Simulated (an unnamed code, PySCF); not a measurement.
## ClLi (SMILES [Li][Cl]): properties at several levels of theory

```
quantity                             value                                                                                                     level  conditions
--------------------------  --------------  --------------------------------------------------------------------------------------------------------  ----------
dipole moment                       6.97 D                                                                                   B3LYP/def2-TZVPD, PySCF         [1]
dipole moment                       7.02 D                                                                               CAM-B3LYP/def2-TZVPD, PySCF         [1]
dipole moment                       7.07 D                                                                                  M06-2X/def2-TZVPD, PySCF         [1]
dipole moment                       6.87 D                                                                                     PBE/def2-TZVPD, PySCF         [1]
dipole moment                       7.02 D                                                                                    PBE0/def2-TZVPD, PySCF         [1]
highest occupied level            -6.93 eV                                                                                   B3LYP/def2-TZVPD, PySCF         [1]
highest occupied level            -8.58 eV                                                                               CAM-B3LYP/def2-TZVPD, PySCF         [1]
highest occupied level            -8.46 eV                                                                                  M06-2X/def2-TZVPD, PySCF         [1]
highest occupied level            -5.86 eV                                                                                     PBE/def2-TZVPD, PySCF         [1]
highest occupied level            -7.17 eV                                                                                    PBE0/def2-TZVPD, PySCF         [1]
mean static polarisability      27.4 bohr³                                                                                   B3LYP/def2-TZVPD, PySCF         [1]
mean static polarisability      26.4 bohr³                                                                               CAM-B3LYP/def2-TZVPD, PySCF         [1]
mean static polarisability      25.7 bohr³                                                                                  M06-2X/def2-TZVPD, PySCF         [1]
mean static polarisability      28.8 bohr³                                                                                     PBE/def2-TZVPD, PySCF         [1]
mean static polarisability      26.5 bohr³                                                                                    PBE0/def2-TZVPD, PySCF         [1]
orbital gap                        5.28 eV                                                                                   B3LYP/def2-TZVPD, PySCF         [1]
orbital gap                        7.56 eV                                                                               CAM-B3LYP/def2-TZVPD, PySCF         [1]
orbital gap                        6.96 eV                                                                                  M06-2X/def2-TZVPD, PySCF         [1]
orbital gap                        4.02 eV                                                                                     PBE/def2-TZVPD, PySCF         [1]
orbital gap                        5.82 eV                                                                                    PBE0/def2-TZVPD, PySCF         [1]
atomisation energy          113.7 kcal/mol  CCSD(T)/CBS(def2-TZVPP,def2-QZVPP) + [CCSDT(Q) - CCSD(T)]/def2-QZVPP + [FCI - CCSDT(Q)]/def2-SVP, unnamed        [2]
atomisation energy De         474.7 kJ/mol                                                              CCSD(T)/CBS(def2-TZVPPD,def2-QZVPPD), unnamed        [3]
```

[1] gas phase, geometry PBE0-D3(BJ)/def2-TZVPD. [2] electronic, to ground-state atoms. No spin-orbit coupling. [3] geometry B3LYP-D3(BJ)/def2-TZVP (unnamed code). Frozen core, no spin-orbit coupling.

Levels differ between rows, so values are not all on one footing.
